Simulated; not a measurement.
Relaxed TiS2 (CdI2 type):

```yaml
crystal:
  lattice:
    - [6.81995, 0.00000, 0.00000]
    - [-1.70499, 2.95313, 0.00000]
    - [0.00000, 0.00000, 5.74070]
  atoms:
    - { symbol: Ti, position: [0.00000, 0.00000, 0.00000] }
    - { symbol: Ti, position: [0.50000, 0.00000, 0.00000] }
    - { symbol: S, position: [0.16667, 0.66667, 0.24491] }
    - { symbol: S, position: [0.66667, 0.66667, 0.24491] }
    - { symbol: S, position: [0.33333, 0.33333, 0.75509] }
    - { symbol: S, position: [0.83333, 0.33333, 0.75509] }
```

Scan: atom 3 (S, nearest neighbour Ti at 2.419 Å; its periodic images, 3.4 Å or more away, move with it) is displaced along Cartesian z, direction (0.000, 0.000, 1.000) in Cartesian axes, by s. The other atoms stay.

These are r2SCAN+rVV10 (plane waves to 500 eV, PAW, scalar-relativistic) values and carry that method's errors. k mesh 13×13×7 (Γ-centred), Fermi-Dirac smearing 0.05 eV. Energies are smeared free energies. As the smearing reaches across the gap at some points, energies and forces of such displacements shift with the k mesh and the smearing. TiS2 is run without spin polarisation. TiS2 was relaxed with its symmetry unable to fall. The zero of ΔE is the undisplaced structure.

Successive frames, forces in eV/Å:

| frame | ΔE (meV/cell) | F on Ti1 | F on Ti2 | F on S3 | F on S4 | F on S5 | F on S6 |
|---|---|---|---|---|---|---|---|
| s = 0.240 Å | 270 | (0.252, 0.145, 0.932) | (-0.232, -0.134, 0.583) | (0.004, 0.003, -2.151) | (-0.009, -0.005, -0.096) | (-0.127, -0.073, 0.352) | (0.111, 0.064, 0.380) |
| s = 0.192 Å | 176 | (0.230, 0.133, 0.769) | (-0.216, -0.125, 0.481) | (0.004, 0.002, -1.770) | (-0.008, -0.004, -0.076) | (-0.104, -0.060, 0.285) | (0.093, 0.054, 0.312) |
| s = 0.144 Å | 100 | (0.195, 0.113, 0.594) | (-0.187, -0.108, 0.371) | (0.004, 0.002, -1.363) | (-0.006, -0.003, -0.057) | (-0.079, -0.046, 0.216) | (0.073, 0.042, 0.240) |
| s = 0.096 Å | 45 | (0.146, 0.084, 0.406) | (-0.142, -0.082, 0.254) | (0.003, 0.002, -0.931) | (-0.004, -0.002, -0.038) | (-0.054, -0.031, 0.145) | (0.051, 0.029, 0.164) |

### Question
What are the energy and the forces in the next frame, s = 0.048 Å?

### Answer
ΔE (meV/cell) = 11.

```csv
atom,Fx,Fy,Fz
Ti1,0.081,0.047,0.208
Ti2,-0.080,-0.046,0.130
S3,0.002,0.001,-0.476
S4,-0.002,-0.001,-0.019
S5,-0.028,-0.016,0.073
S6,0.027,0.015,0.083
```

(A displaced cell: forces are minus the slopes of the energy, force constants its curvatures, and phonons follow from these.)
